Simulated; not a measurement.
InPd:
```
InPd
1.0
    3.26573     0.00000     0.00000
    0.00000     3.26573     0.00000
    0.00000     0.00000     3.27641
In Pd
1 1
Cartesian
  1.63286   1.63286   1.63821
  0.00000   0.00000   0.00000
```

Relaxed with r²SCAN. Special points in fractions of this cell's reciprocal vectors: Γ (0.000, 0.000, 0.000); X (0.000, 0.500, 0.000); M (0.500, 0.500, 0.000); Z (0.000, 0.000, 0.500); R (0.000, 0.500, 0.500); A (0.500, 0.500, 0.500).

### Question
List the band energies nearest the Fermi level at these points for the unnamed program at the r²SCAN with spin–orbit coupling level (PAW).

### Answer
In eV from the Fermi level; about four levels below and three above (degenerate sets whole), none deeper than 8.9 eV; points with the same levels are listed once.

```tsv
k	below	above
Γ	-2.59 -2.59 -2.32 -2.32	3.92 3.92 4.63 4.63
X	-2.56 -2.56 -1.27 -1.27	9.68 9.68 10.09 10.09
M	-2.47 -2.47 -1.92 -1.92	1.55 1.55 2.57 2.57
Z	-2.55 -2.55 -1.30 -1.30	9.69 9.69 10.11 10.11
R	-2.48 -2.48 -1.93 -1.93	1.53 1.53 2.54 2.54
A	-1.90 -1.90 -1.89 -1.89	0.17 0.17 3.66 3.66
```

Space group P4/mmm (nearly CsCl type). The cell lies within 0.08 Å of space group Pm-3m (CsCl type), so the lower symmetry may be a remainder of the relaxation. Symmetry was held in the r²SCAN relaxation. The run is not spin-polarised.

Potentials: the earlier of the program's two PAW sets. The files were generated under PBE; for other functionals the program regenerates the frozen cores, and for LDA and PBEsol the local potential too.
